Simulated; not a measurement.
Polymorphs of Si3N4, each relaxed with r²SCAN in a plane-wave PAW code:

A: P31c, a = b = 7.752 Å, c = 5.619 Å, α = β = 90.00°, γ = 120.00°

B: Fd-3m
a = 7.7300 Å, b = 7.7300 Å, c = 7.7300 Å, α = 90.00°, β = 90.00°, γ = 90.00°

```csv
atom,site,symmetry,x,y,z
Si,16c,.-3m,0.1250,0.1250,0.1250
Si,8b,-43m,0.5000,0.5000,0.5000
N,32e,.3m,0.3676,0.3676,0.3676
```

Q: Order them by energy per atom at 0 K (lowest first) at the level r²SCAN.

A: A (+0 meV/atom), B (+159 meV/atom)

Q: Give each one's gap.

A: A 5.34 eV; B 4.03 eV.

A is α-Si3N4, and B is the spinel (γ) form, made at high pressure; the β phase is not among them. All cells were relaxed under the symmetry of their starts (and spin orders); stability against distortions was not tested throughout.

Energies hold the estimated change up to a 700 eV cutoff; steps of a few meV lie near the error of the meshes.

Potentials: the earlier of the program's two PAW sets.
